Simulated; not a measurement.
Zr:
```xyz
3
Lattice="5.0427 0.0000 0.0000 -2.5213 4.3671 0.0000 0.0000 0.0000 3.1489" Properties=species:S:1:pos:R:3 pbc="T T T"
Zr     0.0000     0.0000     0.0000
Zr     0.0000     2.9114     1.5745
Zr     2.5213     1.4557     1.5745
```

Relaxed with PBE. Special points in fractions of this cell's reciprocal vectors: Γ (0.000, 0.000, 0.000); M (0.500, 0.000, 0.000); K (0.333, 0.333, 0.000); A (0.000, 0.000, 0.500); L (0.500, 0.000, 0.500); H (0.333, 0.333, 0.500).

### Question
List the band energies nearest the Fermi level at these points for DFT-PBE with spin–orbit coupling with PAW potentials.

### Answer
In eV from the Fermi level; about four levels below and three above (degenerate sets whole), none deeper than 8.9 eV; points with the same levels are listed once.

| k | below | above |
|---|---|---|
| Γ | -0.45 -0.45 -0.22 -0.22 | 0.79 0.79 1.52 1.52 |
| M | -0.52 -0.52 -0.03 -0.03 | 0.64 0.64 1.08 1.08 |
| K | -0.49 -0.49 -0.09 -0.09 | 0.14 0.14 0.56 0.56 |
| A | -1.89 -1.89 -1.42 -1.42 | 1.10 1.10 1.20 1.20 |
| L | -0.82 -0.82 -0.53 -0.53 | 0.27 0.27 0.88 0.88 |
| H | -1.09 -1.09 -1.07 -1.07 | 0.48 0.48 0.55 0.55 |

Space group P6/mmm. This is a known high-pressure phase of the composition, computed here at zero pressure and temperature. The cell was relaxed with PBE under the symmetry of its start; its stability against distortions is not shown here. The run is not spin-polarised.

Potentials: the earlier of the program's two PAW sets.
